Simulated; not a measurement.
CdS (rock salt, space group No. 225), plane-wave PAW PBE, all energies at zero smearing, with the estimated change up to a 700 eV cutoff added, with one set of potentials and settings (totals compare only within such a set). Cell of 2 atoms (1 Cd, 1 S): -9157.562 eV.

```json
[
 {"element": "Cd", "reference phase": "P6_3/mmc, 2 atoms in the cell", "E (eV/atom)": "-8254.4547"},
 {"element": "S", "reference phase": "Fddd, 32 atoms in the cell", "E (eV/atom)": "-902.0599"}
]
```

Formation energy per atom, worked out: (-9157.562 − 1×(-8254.4547) − 1×(-902.0599))/2 = -0.524 eV/atom (-51 kJ per mol of atoms), at 0 K, without zero-point energy or fitted corrections.

Space group Fm-3m (rock salt). This is a known high-pressure phase of the composition, computed here at zero pressure and temperature. The PBE relaxation kept the symmetry of its start. At this level the phase is dynamically unstable (imaginary phonons). The references are the lowest solids computed at this level, not always the standard phases.

Potentials: the later of the program's two PAW sets.
